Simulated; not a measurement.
## What settings do to one calculation: Sb started on an O site next to an O vacancy in rocksalt SrO, 63 atoms, charge −1

unnamed code (PAW, plane waves), atoms fixed. The base input:

```yaml
crystal:
  lattice:
    - [10.245493, 0.000000, 0.000000]
    - [0.000000, 10.245493, 0.000000]
    - [0.000000, 0.000000, 10.245493]
  atoms:
    - { symbol: O, position: [0.251228, 0.996947, 0.001724] }
    - { symbol: O, position: [0.248442, 0.000495, 0.500288] }
    - { symbol: O, position: [0.250694, 0.502581, 0.001607] }
    - { symbol: O, position: [0.748175, 0.999790, 0.998227] }
    - { symbol: O, position: [0.752254, 0.999843, 0.501747] }
    - { symbol: O, position: [0.747217, 0.499225, 0.999862] }
    - { symbol: O, position: [0.747093, 0.502713, 0.502753] }
    - { symbol: O, position: [0.001797, 0.254739, 0.999699] }
    - { symbol: O, position: [0.002080, 0.750860, 0.002663] }
    - { symbol: O, position: [0.000144, 0.750023, 0.501322] }
    - { symbol: O, position: [0.497760, 0.250044, 0.999573] }
    - { symbol: O, position: [0.502758, 0.249249, 0.500966] }
    - { symbol: O, position: [0.501017, 0.753341, 0.001584] }
    - { symbol: O, position: [0.500708, 0.750448, 0.500446] }
    - { symbol: O, position: [0.998713, 0.000198, 0.250207] }
    - { symbol: O, position: [0.002873, 0.997770, 0.752958] }
    - { symbol: O, position: [0.998566, 0.497011, 0.248061] }
    - { symbol: O, position: [0.995697, 0.497668, 0.748521] }
    - { symbol: O, position: [0.497692, 0.999671, 0.253213] }
    - { symbol: O, position: [0.499620, 0.001118, 0.752530] }
    - { symbol: O, position: [0.500710, 0.502120, 0.248974] }
    - { symbol: O, position: [0.505433, 0.501271, 0.752476] }
    - { symbol: O, position: [0.253840, 0.251849, 0.248203] }
    - { symbol: O, position: [0.251668, 0.249750, 0.753389] }
    - { symbol: O, position: [0.249237, 0.750721, 0.250108] }
    - { symbol: O, position: [0.252087, 0.750225, 0.750662] }
    - { symbol: O, position: [0.752809, 0.248997, 0.249324] }
    - { symbol: O, position: [0.750907, 0.247371, 0.750756] }
    - { symbol: O, position: [0.751780, 0.747029, 0.249238] }
    - { symbol: O, position: [0.747760, 0.751243, 0.750039] }
    - { symbol: Sb, position: [0.249547, 0.496330, 0.497230] }
    - { symbol: Sr, position: [0.998964, 0.000685, 0.999341] }
    - { symbol: Sr, position: [0.996978, 0.997518, 0.496634] }
    - { symbol: Sr, position: [0.000773, 0.502610, 0.997288] }
    - { symbol: Sr, position: [0.000151, 0.499808, 0.498895] }
    - { symbol: Sr, position: [0.500636, 0.001556, 0.998760] }
    - { symbol: Sr, position: [0.497761, 0.999097, 0.498618] }
    - { symbol: Sr, position: [0.500035, 0.501468, 0.002046] }
    - { symbol: Sr, position: [0.499757, 0.500867, 0.499536] }
    - { symbol: Sr, position: [0.250023, 0.247874, 0.004449] }
    - { symbol: Sr, position: [0.249633, 0.250088, 0.499179] }
    - { symbol: Sr, position: [0.248390, 0.750195, 0.997173] }
    - { symbol: Sr, position: [0.250323, 0.745658, 0.502712] }
    - { symbol: Sr, position: [0.751396, 0.249560, 0.000639] }
    - { symbol: Sr, position: [0.749041, 0.250163, 0.498612] }
    - { symbol: Sr, position: [0.752946, 0.751962, 0.002399] }
    - { symbol: Sr, position: [0.753157, 0.748477, 0.503477] }
    - { symbol: Sr, position: [0.250209, 0.999347, 0.251387] }
    - { symbol: Sr, position: [0.249917, 0.999006, 0.746746] }
    - { symbol: Sr, position: [0.251495, 0.498562, 0.251725] }
    - { symbol: Sr, position: [0.250504, 0.497129, 0.751867] }
    - { symbol: Sr, position: [0.749878, 0.999954, 0.250661] }
    - { symbol: Sr, position: [0.749581, 0.999235, 0.751700] }
    - { symbol: Sr, position: [0.752724, 0.498904, 0.250878] }
    - { symbol: Sr, position: [0.749249, 0.502291, 0.751492] }
    - { symbol: Sr, position: [0.999205, 0.246939, 0.249791] }
    - { symbol: Sr, position: [0.997156, 0.250215, 0.748073] }
    - { symbol: Sr, position: [0.999727, 0.750016, 0.249659] }
    - { symbol: Sr, position: [0.995811, 0.750989, 0.748115] }
    - { symbol: Sr, position: [0.498795, 0.252214, 0.247118] }
    - { symbol: Sr, position: [0.500141, 0.251076, 0.750998] }
    - { symbol: Sr, position: [0.504662, 0.749664, 0.250630] }
    - { symbol: Sr, position: [0.501334, 0.747173, 0.750175] }
  symmetry: { detect: false }
kpoints:
  mp_grid: { grid: [1, 1, 1], shift: [0.25, 0.25, 0.25] }
hamiltonian:
  xc: pbesol
total_charge: -1
scf:
  occupations: { method: fermi_dirac, width: 0.01 }
output:
  forces: true
  eigenvalues: true
  populations: true
  charged_corrections: { epsilon: 14.5 }
  eigenstates: { kpoints: [[0.25, 0.25, 0.25]], e_range: [-6.0, 6.0], localisation: true }
```

Command:

```sh
dft run in.yaml --threads 2 --pin off --max-ram 19000MiB --runs-dir r --events-out ev --progress --plain --backend cuda --devices 0, --max-vram 18GiB
```

It converged in 9 iterations and 11 s of wall time on one NVIDIA H100 with 2 processor threads, on a host shared with other runs; peak host memory 1.6 GiB; largest force component 6.43 eV/Å. The cutoff was the default, 420 eV. The base isn't a converged reference: it has few k points, and its atoms are unrelaxed. Each run below changes the keys shown and caps the iterations.

```
run                                                              changed         ending  iterations  free energy less the base (meV per atom)  rms change of forces (eV/Å)  change of pressure (GPa)  wall time (s, shared host)
  1                                         dispersion d3bj, max_iter 70      converged           9                                other zero                        0.002                         –                     8.7 GPU
  3   mixing beta 0.6, dr2_threshold 1e-12, ecutrho_ratio 1, max_iter 70      converged          18                                    -107.7                        0.045                         –                     4.7 GPU
  4                    ecutwfc 480 eV, xc pbe, accuracy low, max_iter 90      converged           9                                other zero                        0.048                         –                     3.9 GPU
  5                     dispersion d3bjatm, max_iter 80, total_charge -2      converged           9                                other zero                        0.035                         –                     4.4 GPU
  6                         dispersion d3bj, ecutwfc 650 eV, max_iter 50      converged           9                                other zero                        0.002                         –                     3.7 GPU
  7  xc_grid 2 (2 is the default), mixing algorithm broyden, max_iter 60      converged          10                                       0.0                        0.000                         –                     4.3 GPU
  8         initial_magnetization 8, max_iter 4, mixing algorithm linear        refused           –                                         –                            –                         –                           –
  9                            xc_grid 3 (2 is the default), max_iter 80      converged           9                                       0.0                        0.000                         –                     3.9 GPU
 10                                           max_iter 4, ecutwfc 300 eV  not converged           –                                         –                            –                         –                           –
```

«Other zero»: another functional, charge or dispersion term moves the zero of energy, so the difference says nothing of accuracy.

Runs lost to time or memory, or doubtful for a known weakness of the program, are left out.

**Question.** Which changes leave the result alone, and which of the same physical model moves the forces most?

**Answer.** The forces move by under 0.002 eV/Å in runs 7, 9. Run 3 (mixing beta 0.6, dr2_threshold 1e-12, ecutrho_ratio 1, max_iter 70) moves them most among the runs with the same functional, charge and dispersion term, by 0.045 eV/Å.

**Question.** Why did some runs give no result?

**Answer.** - run 8: YAML parse error: error: line 82 column 24: unknown variant `linear`, expected one of auto, anderson, broyden, msr1
- run 10: did not converge after 4 iterations: dr2 = 2.24e-3 (threshold 1.00e-7), under the density mixer `msr1`, which `scf.mixing.algorithm: auto` chose by the deck's other keys (type `scf.mixing.algorithm: msr1` to keep it);
